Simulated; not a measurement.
# Be2B3 and its competing phases

All numbers below come from DFT PBE, scalar-relativistic, plane waves, PAW. All cells share a 420 eV cutoff and Γ-centred k meshes spaced at most about 0.3 Å⁻¹ (about 0.25 or finer for metals, 2π included). No spin polarisation.

The zero of energy is the elements' standard structures at the same level; no fitted shifts are applied.

Temperature and zero-point effects are left out.

The competitors are the elements and 3 reference phases of this chemical system (from databases or known types: Be2B, Be4B, BeB2), relaxed at the same level; other known phases may be missing.

The candidate was reached from: Co3Ge2 type (P-6m2).

```cif
data_structure
_symmetry_space_group_name_H-M 'P 1'
_symmetry_Int_Tables_number 1
_cell_length_a 3.4164
_cell_length_b 3.4164
_cell_length_c 3.6031
_cell_angle_alpha 90.000
_cell_angle_beta 90.000
_cell_angle_gamma 120.000
_cell_volume 36.42
loop_
_atom_site_label
_atom_site_type_symbol
_atom_site_fract_x
_atom_site_fract_y
_atom_site_fract_z
_atom_site_occupancy
Be1 Be 0.00000 0.00000 0.00000 1
Be2 Be 0.33333 0.66667 0.50000 1
B1 B 0.66667 0.33333 0.24667 1
B2 B 0.66667 0.33333 0.75333 1
B3 B 0.00000 0.00000 0.50000 1
```

Q: Is it stable, and against what?

A: Not stable. Its formation energy is 0.781 eV/atom. The lowest competing mixture at this composition is this:

| phase | space group | source | share of atoms | ΔE_f (eV/atom) |
| --- | --- | --- | --- | --- |
| B | - | element | 0.5000 | 0.000 |
| Be4B | P4/nmm (No. 129) | COD | 0.5000 | -0.016 |

The mixture lies at -0.008 eV/atom, and the candidate lies 0.79 eV/atom above it. The candidate matches no cell in the subsets of the Crystallography Open Database and the Materials Project at hand. A phase this far over the hull is unlikely to be made. It holds B–B chains (shortest 1.78 Å).
